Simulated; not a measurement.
An unnamed-code run. Input:

Unnamed-code input:
```yaml
crystal:
  lattice:
    - [3.3152514518, 0.0, 0.0]
    - [-1.6576257259, 2.8710919772, 0.0]
    - [0.0, 0.0, 13.722166861]
  atoms:
    - { symbol: W, position: [0.6666666667, 0.3333333333, 0.75] }
    - { symbol: W, position: [0.3333333333, 0.6666666667, 0.25] }
    - { symbol: Se, position: [0.3333333333, 0.6666666667, 0.8710861131] }
    - { symbol: Se, position: [0.6666666667, 0.3333333333, 0.1289138869] }
    - { symbol: Se, position: [0.6666666667, 0.3333333333, 0.3710861131] }
    - { symbol: Se, position: [0.3333333333, 0.6666666667, 0.6289138869] }
kpoints:
  mp_grid: { grid: [10, 10, 2] }
  band_path:
    path:
      - [[0.0, 0.0, 0.0], [0.5, 0.0, 0.0], [0.3333333333, 0.3333333333, 0.0], [0.0, 0.0, 0.0], [0.0, 0.0, 0.5], [0.5, 0.0, 0.5], [0.3333333333, 0.3333333333, 0.5], [0.0, 0.0, 0.5]]  # Γ-M-K-Γ-A-L-H-A
      - [[0.5, 0.0, 0.5], [0.5, 0.0, 0.0]]  # L-M
      - [[0.3333333333, 0.3333333333, 0.5], [0.3333333333, 0.3333333333, 0.0]]  # H-K
      - [VBM, CBM]
    npoints: 12
hamiltonian:
  xc: r2scan
  pseudopotentials: { kind: paw }
scf:
  n_extra_bands: 12
  convergence: { dr2_threshold: 0.0000000001 }
  occupations: { method: fixed }
checkpoint: { write: static.run }
output:
  forces: true
  stress: true
  eigenvalues: true
  cutoff_correction: 700 eV
  dos:
    e_range: [-15.0, 12.0]
    de: 0.05
    nscf_kmesh: { grid: [15, 15, 3] }
    projected: { site_lists: { cell: [Se, W] } }
```

Output (shortened):

```
Pseudopotentials: kind: paw
Pseudopotential: W, paw, valence charge 14
Pseudopotential: Se, paw, valence charge 16
Functional definition: r2SCAN
Crystal: 6 atoms, lattice volume = 130.613 Å³
Basis set: ecut = 500 eV, 3291 PW (Γ), exchange–correlation on 100×100×432 points (64 copies of the dense FFT grid, shifted against one another)
Bands: 58, of which v1, the nominal top of the filled ones, is band 46 counted from 1 (45 counted from 0)
Symmetry: 24 space group operations
Space group: P63/mmc (ITA 194), of the structure as read, at distance tolerance 5.1e-5 Å
k-points: 28 of 200
PAW frozen core: W, regenerated for the run's functional
PAW frozen core: Se, regenerated for the run's functional
Initial wavefunctions: pseudopotential atomic-orbital guess
Eigensolver: davidson
Functional: x = r2scan, c = r2scan; τ floored in thin density (d = 2e-4 eV/Å³)
SCF iter   1: F=—  HF=-42710.651053 eV  |F-HF|=—  |Δ(HF+E_count)|=         —  Δρ=5.41e-3  dr2=2.23e-2  dr2_τ=8.70e-2  ethr=1.77e-3  ⟨swp⟩=4.9  Hψ=5105  notcnv=0  defer=261
all-band conjugate gradients solve this SCF's bands
preconditioner: auto → Resta (q_TF=auto, 2.574 Å⁻¹)
SCF iter   2: F=—  HF=-42710.772137 eV  |F-HF|=—  |Δ(HF+E_count)|=   1.21e-1  Δρ=3.57e-3  dr2=6.69e-3  dr2_τ=9.74e-4  ethr=2.43e-5  ⟨swp⟩=2.9  Hψ=3222  notcnv=0  defer=275
SCF iter   3: F=—  HF=-42710.780466 eV  |F-HF|=—  |Δ(HF+E_count)|=   8.33e-3  Δρ=1.38e-3  dr2=1.21e-3  dr2_τ=1.00e-4  ethr=7.28e-6  ⟨swp⟩=2.0  Hψ=1980  notcnv=0  defer=277
SCF iter   4: F=—  HF=-42710.781896 eV  |F-HF|=—  |Δ(HF+E_count)|=   1.43e-3  Δρ=1.88e-4  dr2=8.63e-5  dr2_τ=5.38e-6  ethr=1.31e-6  ⟨swp⟩=2.0  Hψ=2215  notcnv=0  defer=277
SCF iter   5: F=—  HF=-42710.781893 eV  |F-HF|=—  |Δ(HF+E_count)|=   2.46e-6  Δρ=7.38e-5  dr2=7.90e-6  dr2_τ=1.22e-6  ethr=9.38e-8  ⟨swp⟩=2.0  Hψ=1900  notcnv=0  defer=176
SCF iter   6: F=—  HF=-42710.781981 eV  |F-HF|=—  |Δ(HF+E_count)|=   8.79e-5  Δρ=2.79e-5  dr2=1.51e-6  dr2_τ=4.93e-8  ethr=8.59e-9  ⟨swp⟩=2.0  Hψ=1876  notcnv=0  defer=144
SCF iter   7: F=—  HF=-42710.781982 eV  |F-HF|=—  |Δ(HF+E_count)|=   6.28e-7  Δρ=7.92e-6  dr2=1.41e-7  dr2_τ=3.97e-9  ethr=1.64e-9  ⟨swp⟩=2.0  Hψ=1947  notcnv=0  defer=144
SCF iter   8: F=—  HF=-42710.781982 eV  |F-HF|=—  |Δ(HF+E_count)|=   4.75e-8  Δρ=1.21e-6  dr2=2.59e-9  dr2_τ=2.94e-10  ethr=1.53e-10  ⟨swp⟩=2.0  Hψ=1988  notcnv=0  defer=144
SCF iter  10: F=-42710.781982 eV  HF=-42710.781982 eV  |F-HF|=1.46e-11  |Δ(HF+E_count)|=  4.37e-11  Δρ=8.56e-8  dr2=2.17e-11  dr2_τ=3.38e-13  ethr=1.00e-12  ⟨swp⟩=12.5  Hψ=7955  notcnv=0
SCF 1 converged in 10 iterations: F = -42710.781982 eV  dr2 = 2.17e-11
NSCF: frozen V_eff on 28 k-points
NSCF: frozen V_eff on 28 k-points
NSCF: frozen V_eff on 28 k-points
NSCF: frozen V_eff on 5 k-points
NSCF: frozen V_eff on 13 k-points
NSCF: frozen V_eff on 13 k-points
NSCF: frozen V_eff on 8 k-points
NSCF: frozen V_eff on 16 k-points
NSCF: frozen V_eff on 7 k-points
NSCF: frozen V_eff on 5 k-points
NSCF: frozen V_eff on 13 k-points
NSCF: frozen V_eff on 5 k-points
NSCF: frozen V_eff on 124 k-points
NSCF: frozen V_eff on 54 k-points
SCF converged after 10 iterations
Free energy (F): -42710.781982 eV
Harris-Foulkes:  -42710.781982 eV  (|F-HF|=1.46e-11)
Internal energy: -42710.781982 eV  (E = F + TS)
E sigma→0 (E₀):  -42710.781982 eV
Estimated correction to a cutoff of 700 eV: -0.008132 eV
Fermi energy:    11.426612 eV
--- Per-component energies (eV) ---
  E_band       = -1879.879841
  E_kinetic    = 1379.491175
  E_local      = -12702.879114  (includes V_loc(G=0)·N_el)
  E_nonlocal   = -2376.503556
  E_hartree    = 6078.911482
  E_xc         = -892.496646
  E_vxc        = -944.469037  (∫ρ·V_xc dr)
  E_paw        = -24887.518003  (= ΣΔE_a)
  E_vpaw       = 559.058199  (= ΣTr[D̂ρ^β])
  E_aug_tail   = -0.000961  (compensation charges beyond the density's cutoff)
  E_vtau       = 47.600228  (kinetic-family band-sum trace: ∫τ·v_τ [+ j·A + Jᵃ·Aᵃ] dr)
  E_ewald      = -9301.551380
  E_core_change = -8.234979  (= ΣΔE_core)
  E_smearing   =  0.000000  (= −TS)
  E_closure    = 0.000000  (closes the sum)
  Σ components = -42710.781982   (vs F -42710.781982, Δ=0.00e0)
  [band-id]    e_kinetic+e_local+e_nonlocal+2·e_hartree+e_vxc+e_vpaw+e_augmentation_tail+e_vtau = -1879.880103   (vs E_band -1879.879841, Δ=-2.62e-4)
--- Forces (eV/Å), atoms counted from 1 ---
  atom   1  W      0.00000000     0.00000000     0.00000000
  atom   2  W      0.00000000     0.00000000     0.00000000
  atom   3  Se     0.00000000     0.00000000     0.00041934
  atom   4  Se     0.00000000     0.00000000    -0.00041934
  atom   5  Se     0.00000000     0.00000000     0.00041934
  atom   6  Se     0.00000000     0.00000000    -0.00041934
  max |Σ_I F_I| component: 4.63e-18 eV/Å
--- Stress (GPa, compression-positive) ---
        0.000288       0.000000       0.000000
        0.000000       0.000288       0.000000
        0.000000       0.000000      -0.000236
  P = ⅓ Tr σ = 0.0001 GPa (0.001 kbar)
  The stress holds the Pulay correction. Without it, at fixed plane waves, as pw.x and ABINIT print it: P = -0.0306 GPa
  The stress includes an estimate of the error left by incomplete SCF convergence (largest component 0.0001 GPa).
--- Band table (eV; the first three rows and the last of 28) ---
  k-point 0: bands = ["-64.7100", "-64.7100", "-37.1731", "-37.1731", "-37.1731", "-37.1731", "-37.1723", "-37.1723", "-37.1723", "-37.1723", "-37.1409", "-37.1409", "-37.1408", "-37.1408", "-37.1395", "-37.1395", "-37.1394", "-37.1394", "-37.1266", "-37.1265", "-37.1240", "-37.1239", "-28.3345", "-28.3345", "-28.2288", "-28.2288", "-28.2288", "-28.2288", "-4.2354", "-4.1222", "-2.9196", "-2.7201", "4.4565", "5.1278", "8.1934", "8.6588", "8.6588", "8.6665", "8.6665", "9.8200", "9.8200", "9.8435", "9.8435", "9.9344", "10.5877", "11.4266", "14.2804", "14.2804", "14.3032", "14.3032", "14.4211", "14.4211", "14.5164", "14.5164", "16.3511", "17.0013", "19.5264", "20.0130"]
  k-point 1: bands = ["-64.7100", "-64.7100", "-37.1731", "-37.1731", "-37.1731", "-37.1731", "-37.1723", "-37.1723", "-37.1723", "-37.1723", "-37.1409", "-37.1409", "-37.1409", "-37.1409", "-37.1394", "-37.1394", "-37.1394", "-37.1394", "-37.1266", "-37.1266", "-37.1239", "-37.1239", "-28.3345", "-28.3345", "-28.2288", "-28.2288", "-28.2288", "-28.2288", "-4.1824", "-4.1824", "-2.8169", "-2.8169", "4.7553", "4.7553", "8.6626", "8.6626", "8.6626", "8.6626", "8.9234", "8.9234", "9.8317", "9.8317", "9.8317", "9.8317", "11.1825", "11.1825", "14.2875", "14.2875", "14.2875", "14.2875", "14.4728", "14.4728", "14.4728", "14.4728", "16.6901", "16.6901", "19.8027", "19.8027"]
  k-point 2: bands = ["-64.7090", "-64.7090", "-37.1730", "-37.1730", "-37.1727", "-37.1727", "-37.1724", "-37.1724", "-37.1719", "-37.1719", "-37.1410", "-37.1410", "-37.1409", "-37.1409", "-37.1397", "-37.1397", "-37.1395", "-37.1394", "-37.1264", "-37.1263", "-37.1238", "-37.1236", "-28.3298", "-28.3298", "-28.2513", "-28.2513", "-28.2340", "-28.2340", "-4.0824", "-3.9698", "-2.8415", "-2.6495", "4.6500", "5.3200", "8.0015", "8.2168", "8.2320", "8.8007", "8.8131", "9.0665", "9.5676", "9.5954", "9.7796", "10.3110", "10.5907", "11.2290", "13.8856", "14.0247", "14.1080", "14.1380", "14.2208", "14.3354", "14.5251", "14.5803", "17.1160", "17.7227", "19.7754", "20.5098"]
  k-point 27: bands = ["-64.6985", "-64.6985", "-37.1716", "-37.1716", "-37.1703", "-37.1703", "-37.1694", "-37.1694", "-37.1694", "-37.1694", "-37.1430", "-37.1430", "-37.1418", "-37.1418", "-37.1406", "-37.1406", "-37.1406", "-37.1406", "-37.1244", "-37.1244", "-37.1214", "-37.1214", "-28.4129", "-28.4129", "-28.3615", "-28.3615", "-28.2793", "-28.2793", "-1.9123", "-1.9123", "-1.7318", "-1.7318", "5.5929", "5.5929", "5.7119", "5.7119", "6.8954", "6.8954", "7.2312", "7.2312", "7.8205", "7.8205", "8.8205", "8.8205", "11.0619", "11.0619", "13.0216", "13.0216", "14.2739", "14.2739", "14.7447", "14.7447", "16.2246", "16.2246", "17.6470", "17.6470", "18.3649", "18.3649"]
  band table: 58 of 58 bands, residual norms ≤ 1.0e-3 eV
```

Cost: roughly 80 core-seconds on shared cores.

Space group P6_3/mmc. The r²SCAN relaxation kept the symmetry of its start. The run is not spin-polarised. A crystal of weakly bound layers computed without a dispersion correction: the cell and the soft elastic constants depend strongly on that. Scalar-relativistic: spin–orbit coupling is off unless named, which matters more the heavier the elements.

Potentials: the later of the program's two PAW sets.

The unnamed code is a plane-wave DFT program.
